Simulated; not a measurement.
# Data sheet: TeO2 (DFT)

TeO$_{2}$:
```xyz
12
Lattice="4.4347 0.0000 0.0000 0.0000 4.8837 0.0000 0.0000 0.0000 8.7804" Properties=species:S:1:pos:R:3 pbc="T T T"
Te     1.6918     0.1578     5.2899
Te     0.5256     4.7260     0.8997
Te     3.9091     2.2841     3.4904
Te     2.7429     2.5996     7.8806
O      3.4322     0.6995     4.7403
O      3.2198     4.1842     0.3502
O      1.2149     1.7424     4.0400
O      1.0024     3.1414     8.4302
O      0.7570     3.6791     2.4157
O      1.4603     1.2046     6.8058
O      2.9743     3.6465     6.3647
O      3.6776     1.2372     1.9745
```

Space group P2_12_12_1 (No. 19); conventional cell a = 4.435 Å, b = 4.884 Å, c = 8.780 Å, α = 90.00°, β = 90.00°, γ = 90.00°.

Method: r²SCAN (plane waves, PAW). Structure relaxed to zero pressure with the same functional. Other levels are named where they apply.

### Cell and energy

```json
{
 "volume_per_atom": "15.85 Å³",
 "density": "5.57 g/cm³",
 "Formation energy from the elements (no fitted shifts)": "-1.03 eV/atom"
}
```

### Electronic structure

```json
{
 "band_gap": "3.50 eV (indirect)",
 "valence_band_maximum": "on the Γ–X line, 23 % of the way from Γ (k = -0.115, 0.000, 0.000 in fractions of the reciprocal vectors)",
 "conduction_band_minimum": "off the standard path, at k = (0.365, 0.312, 0.000) in fractions of the reciprocal vectors",
 "smallest_direct_gap_on_the_standard_path": "3.72 eV"
}
```

The first step of the workflow began from a Materials Project structure, measured or hypothetical; the Crystallography Open Database files this formula in space group No. 19, but the cells were not matched. Its standing as an ambient phase is unchecked. The r²SCAN relaxation kept the symmetry of its start; whether a distortion lowers the energy is not shown. The references are the lowest solids computed at this level, not always the standard phases (solids in place of the gases). Scalar-relativistic: spin–orbit coupling is off unless named, which matters more the heavier the elements.

Potentials: the earlier of the program's two PAW sets. The files were generated under PBE; for other functionals the program regenerates the frozen cores, and for LDA and PBEsol the local potential too.
